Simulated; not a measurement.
Data:

LaNiO$_{3}$:
Space group R-3c, hexagonal axes (No. 167); a = b = 5.407 Å, c = 12.948 Å, α = β = 90.00°, γ = 120.00°

```
atom  site  symmetry       x       y       z
----  ----  --------  ------  ------  ------
La      6a        32  0.0000  0.0000  0.2500
Ni      6b       -3.  0.0000  0.0000  0.0000
O      18e        .2  0.5479  0.5479  0.2500
```
(The calculation used a cell of 10 atoms; values per cell refer to that cell.)

This is the PBEsol-relaxed structure.

Q: All from PBEsol in a plane-wave PAW code, unless another level is named. Predict the electronic character.

A: metallic (no gap).

Q: Predict the density of states at the Fermi level.

A: 0.40 states/eV per atom (mean over ±0.08 eV).

Q: Next, the formation energy from the elements (no fitted shifts)?

A: -2.21 eV/atom.

Q: Give the gap with spin–orbit coupling.

A: none (metallic).

The workflow started from a Materials Project entry (that database holds measured and hypothetical structures alike); the Crystallography Open Database files this formula in space group No. 167, but the cells were not matched. Whether it is the stable phase at ambient conditions was not checked. Symmetry was held in the PBEsol relaxation; of distortions, only those at the zone centre were tested. The workflow began spin-polarised and lost its moments. No Hubbard U is applied. The compound may be a true metal, but semilocal functionals without U, or a wrong spin order, can also close a gap. The references are the lowest solids computed at this level, not always the standard phases (solids in place of the gases). Spin–orbit coupling is left out wherever it is not named.

Potentials: the later of the program's two PAW sets.
